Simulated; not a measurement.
Polymorphs of Ag₂S, each relaxed with plane-wave PAW PBEsol:

A: Cmce
a = 4.690 Å, b = 7.368 Å, c = 6.161 Å, α = β = γ = 90.00°

| atom | site | symmetry | x | y | z |
|---|---|---|---|---|---|
| Ag | 8f | m.. | 0.0000 | 0.3316 | 0.1157 |
| S | 4a | 2/m.. | 0.0000 | 0.0000 | 0.0000 |

B: Cmcm
a = 4.653 Å, b = 6.931 Å, c = 7.210 Å, α = 90.00°, β = 90.00°, γ = 90.00°

| atom | site | symmetry | x | y | z |
|---|---|---|---|---|---|
| Ag | 4b | 2/m.. | 0.0000 | 0.5000 | 0.0000 |
| Ag | 4c | m2m | 0.0000 | 0.1069 | 0.2500 |
| S | 4c | m2m | 0.0000 | 0.7269 | 0.2500 |

Task: Put the candidates in order of energy per atom at 0 K, lowest first, for PBEsol.

Result: B (+0 meV/atom), A (+53 meV/atom)

Task: Give each one's gap.

Result: A no gap; B 0.95 eV.

Standing as an ambient phase not checked: A; B. Unstable at this level: A. All cells were relaxed under the symmetry of their starts (and spin orders); stability against distortions was not tested throughout. Rows with no word on spin ran without spin polarisation. Scalar-relativistic: spin–orbit coupling is off unless named, which matters more the heavier the elements.

Energies hold the estimated change up to a 700 eV cutoff; steps of a few meV lie near the error of the meshes.

Potentials: the later of the program's two PAW sets.
